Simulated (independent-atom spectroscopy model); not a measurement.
## AgIO₃: photoelectron survey

Material: AgIO₃, density 5.658 g/cm³ (from a DFT-relaxed cell). Simulated survey. Each area is atoms × Dirac-Hartree-Slater cross section × dipole angular factor (unpolarised light) × TPP-2M mean free path, with flat transmission and tabulated elemental binding energies, so there are no chemical shifts. The TPP-2M gap parameter is set to 0, which shortens the paths if the solid is an insulator. Listed are full shells bound by more than 14 eV, with kinetic energy above 150 eV and area above 1 % of the strongest (a doublet is listed only if both partners pass the cuts on binding and kinetic energy, and then whole if its stronger partner passes 1 %); Auger lines and the 2s levels of N, O and F are left out, and shallow levels are bands in real solids.

Conditions: photon energy 1486.7 eV, 45° between source and analyser.

```
binding energy (eV)  assignment  relative intensity
               48.9     I 4d5/2                17.9
               50.6     I 4d3/2                12.4
               58.3    Ag 4p3/2                 9.4
               63.7    Ag 4p1/2                 4.9
               97.0       Ag 4s                 4.2
              123.0        I 4p                22.2
              186.0        I 4s                 5.9
              368.3    Ag 3d5/2                64.9
              374.0    Ag 3d3/2                44.6
              532.0        O 1s                42.4
              573.0    Ag 3p3/2                40.9
              603.8    Ag 3p1/2                20.0
              619.3     I 3d5/2               100.0
              630.8     I 3d3/2                68.5
              719.0       Ag 3s                12.5
              875.0     I 3p3/2                40.9
              931.0     I 3p1/2                18.3
             1072.0        I 3s                 9.9
```

Q: How do the shares of the listed intensity compare with the atomic fractions?

A: I: 54.8 % of the intensity, 20.0 % of the atoms; Ag: 37.3 % of the intensity, 20.0 % of the atoms; O: 7.9 % of the intensity, 60.0 % of the atoms. Subshell cross sections and mean free paths differ from peak to peak.
